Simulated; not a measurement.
TaCr2, a known structure type with other elements, at an estimated volume

```
Ta Cr
1.0
     0.00000    3.52919    3.52919
     3.52919    0.00000    3.52919
     3.52919    3.52919    0.00000
Ta Cr
2 4
Direct
  0.00000 0.00000 0.00000
  0.25000 0.25000 0.25000
  0.62500 0.62500 0.62500
  0.12500 0.62500 0.62500
  0.62500 0.62500 0.12500
  0.62500 0.12500 0.62500
```

The numbers come from plane-wave PAW DFT: PBEsol, no spin polarisation, 420 eV, 8×8×8 Γ-centred k points, fermi-dirac occupations (width 0.1 eV). Nothing was relaxed.

Question: What do density and ELF say about some of the short contacts?

Answer: Cr–Cr at 2.50 Å: least valence density 0.36 e/Å³ and ELF 0.27 there. Ta–Cr at 2.93 Å: least valence density 0.25 e/Å³ and ELF 0.32 there. Ta–Ta at 3.06 Å: least valence density 0.23 e/Å³ and ELF 0.28 there. Both are smooth PAW fields, read partly inside the augmentation spheres.

Question: What does the stress say?

Answer: The pressure is -18.8 GPa (compression positive), so with the atoms held at these fractions the cell would first shrink.

Question: Give the Bader charges.

Answer: Bader charges in e: Ta +0.53, Cr -0.27. In the mean Ta gives up most and Cr takes most.

Question: What happens at the Fermi level?

Answer: It is a metal, with about 5.6 states/eV a cell as the mean within 0.25 eV of the Fermi level, mostly Cr d (72 %) and Ta d (21 %).

Question: What is the formation energy?

Answer: -0.04 eV an atom against the elements' usual phases (free molecules for gases, crystals otherwise, with no correction for O₂ or N₂), too near zero to call. Relaxing would lower it.

Origin: a known structure type with other elements, at an estimated volume, so it need not be a known compound. Caveats: no spin polarisation, so a magnetic state may lie lower; atoms or cell far from equilibrium.

Timing: the run behind this (6 atoms in its input) needed 50 s of wall time on one thread (processor not recorded). The program was a development build.
